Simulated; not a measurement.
## Settings compared: Sb2AsS2

The input file (plane waves):

```yaml
crystal:
  lattice:
    - [0.0, 3.945492, 0.0]
    - [5.356661, -1.972746, 0.0]
    - [-0.046999, 1.972746, -11.258097]
  atoms:
    - { symbol: Sb, position: [0.9548, 0.7341, 0.8245] }
    - { symbol: Sb, position: [0.0452, 0.2659, 0.1755] }
    - { symbol: Sb, position: [0.8119, 0.2259, 0.6021] }
    - { symbol: Sb, position: [0.1881, 0.7741, 0.3979] }
    - { symbol: As, position: [0.3942, 0.7728, 0.9844] }
    - { symbol: As, position: [0.6058, 0.2272, 0.0156] }
    - { symbol: S, position: [0.2114, 0.1852, 0.7624] }
    - { symbol: S, position: [0.7886, 0.8148, 0.2376] }
    - { symbol: S, position: [0.5937, 0.779, 0.5916] }
    - { symbol: S, position: [0.4063, 0.221, 0.4084] }
  symmetry: { tolerance: 0.0003 }
kpoints:
  mp_grid: { grid: [5, 5, 5], shift: [0, 0, 0] }
magnetization:
  spin_polarized: false
scf:
  occupations: { method: methfessel_paxton, width: 0.052 }
hamiltonian:
  pseudopotentials: { kind: paw }
  xc: r2scan
basis:
  ecutwfc: 500
output:
  forces: true
  stress: true
  eigenvalues: true
```

Run with:

```bash
dft run input.yaml --threads 1 --pin off --max-ram 2560MiB --backend cpu --events-out ev --progress --plain --runs-dir out
```

Origin of the cell: a database entry, scaled a little.

Output of this run (shortened):

```
SCF iter   1: F=—  HF=-39350.646819 eV  Δρ=5.40e-3  dr2=5.79e-2  dr2_τ=3.46e-2  defer=7
SCF iter   2: F=—  HF=-39350.714482 eV  S|Δr|=    0.00e0  Δρ=2.98e-3  dr2=1.70e-2  dr2_τ=3.42e-4  defer=205
SCF iter   3: F=—  HF=-39350.715128 eV  S|Δr|=    0.00e0  Δρ=1.05e-3  dr2=1.76e-3  dr2_τ=6.39e-5  defer=88
SCF iter   4: F=—  HF=-39350.715220 eV  S|Δr|=    0.00e0  Δρ=1.99e-4  dr2=1.22e-4  dr2_τ=5.42e-6  defer=88
SCF iter   5: F=—  HF=-39350.715240 eV  S|Δr|=    0.00e0  Δρ=7.78e-5  dr2=2.86e-5  dr2_τ=9.28e-7  defer=88
SCF iter   6: F=—  HF=-39350.715266 eV  S|Δr|=    0.00e0  Δρ=2.96e-5  dr2=2.15e-6  dr2_τ=4.98e-8  defer=88
SCF iter   7: F=—  HF=-39350.715267 eV  S|Δr|=    0.00e0  Δρ=7.61e-6  dr2=2.85e-7  dr2_τ=1.31e-8  defer=88
SCF iter   8: F=-39350.715267 eV  HF=-39350.715267 eV  S|Δr|=    0.00e0  Δρ=2.37e-6  dr2=1.49e-8  dr2_τ=4.58e-10
SCF 1 converged in 8 iterations: F = -39350.715267 eV  dr2 = 1.49e-8
SCF converged after 8 iterations
Stability not checked: this state was not tested for a lower state beside it, because cold or Methfessel-Paxton smearing, or corrected tetrahedra, fill the levels in a way that the test cannot read (fill_not_monotonic; […]
Free energy (F): -39350.715267 eV
Harris-Foulkes:  -39350.715267 eV  (|F-HF|=3.38e-9)
Internal energy: -39350.715267 eV  (E = F + TS)
E sigma→0 (E₀):  -39350.715267 eV
Fermi energy:    9.287735 eV
--- Per-component energies (eV) ---
  E_band       = -1259.494797
  E_kinetic    = 1454.344912
  E_local      = -11294.714481  (includes V_loc(G=0)·N_el)
  E_nonlocal   = 223.798015
  E_hartree    = 5428.798587
  E_xc         = -1024.002366
  E_vxc        = -956.008640  (∫ρ·V_xc dr)
  E_paw        = -24536.186550  (= ΣΔE_a)
  E_vpaw       = -1598.287041  (= ΣTr[D̂ρ^β])
  E_aug_tail   = -0.000011  (compensation charges beyond the density's cutoff)
  E_vtau       = 53.778490  (kinetic-family band-sum trace: ∫τ·v_τ [+ j·A + Jᵃ·Aᵃ] dr)
  E_ewald      = -9601.423639
  E_core_change = -1.329735  (= ΣΔE_core)
  E_smearing   = 0.000000  (= −TS)
  Σ components = -39350.715267   (vs F -39350.715267, Δ=0.00e0)
--- Forces (eV/Å), atoms counted from 1 ---
[… 5 lines left out …]
  atom   6  As    -0.374235     0.000000     0.041525
  atom   7  S      0.059332     0.000000    -0.166219
  atom   8  S     -0.059332     0.000000     0.166219
  atom   9  S     -0.191971     0.000000     0.716767
  atom  10  S      0.191971     0.000000    -0.716767
  max |Σ_I F_I| component: 1.11e-16 eV/Å
--- Stress (GPa, compression-positive) ---
        2.340143       0.000000      -1.534026
        0.000000       2.086875       0.000000
       -1.534025       0.000000       1.161277
  P = ⅓ Tr σ = 1.8628 GPa (18.628 kbar)
```

The same input was run again with these changes:

1. `scf.algorithm` default → direct_min; `scf.occupations.width` 0.052 → default; `scf.occupations.method` methfessel_paxton → tetrahedron
2. `scf.mixing.preconditioner` default → none
3. `magnetization` { spin_polarized: false } → { spin_polarized: true } (starts: ferro); `scf.algorithm` default → density_mixing; typed moments: Sb1 3, Sb2 1, Sb3 1, Sb4 1, As5 1, As6 3, S7 3, S8 3, S9 2, S10 1
4. `magnetization` { spin_polarized: false } → { spin_polarized: true } (starts: ferro); `hamiltonian.pseudopotentials` { kind: paw } → { kind: paw, source: jth }; typed moments: Sb1 3, Sb2 1, Sb3 2, Sb4 2, As5 3, As6 2, S7 1, S8 3, S9 1, S10 1

```json
{"run": "base", "end": "converged", "SCF iterations": "8", "P (GPa)": "1.86", "max force component (eV/Å)": "0.717", "moment (μB)": "–", "ΔE(σ→0) (meV/atom)": "0"}
{"run": "1", "end": "input refused", "SCF iterations": "0", "P (GPa)": "–", "max force component (eV/Å)": "–", "moment (μB)": "–", "ΔE(σ→0) (meV/atom)": "–"}
{"run": "2", "end": "converged", "SCF iterations": "9", "P (GPa)": "1.86", "max force component (eV/Å)": "0.717", "moment (μB)": "–", "ΔE(σ→0) (meV/atom)": "0.00"}
{"run": "3", "end": "cut by time", "SCF iterations": "20", "P (GPa)": "–", "max force component (eV/Å)": "–", "moment (μB)": "–", "ΔE(σ→0) (meV/atom)": "–"}
{"run": "4", "end": "converged", "SCF iterations": "20", "P (GPa)": "1.95", "max force component (eV/Å)": "0.709", "moment (μB)": "0.00", "ΔE(σ→0) (meV/atom)": "–"}
```

Energies are compared only where functional, datasets, charge and starting cell are the same.

Caveats of the base run: no spin-orbit coupling, though heavy elements are present.

Run 4: a starting moment was lost; the cutoff lies below the datasets' advice.

The base run ran for 50 s on 1 thread of Intel(R) Xeon(R) 6975P-C (Granite Rapids) (shared host), peak memory 1.4 GiB, from the program's own first density.
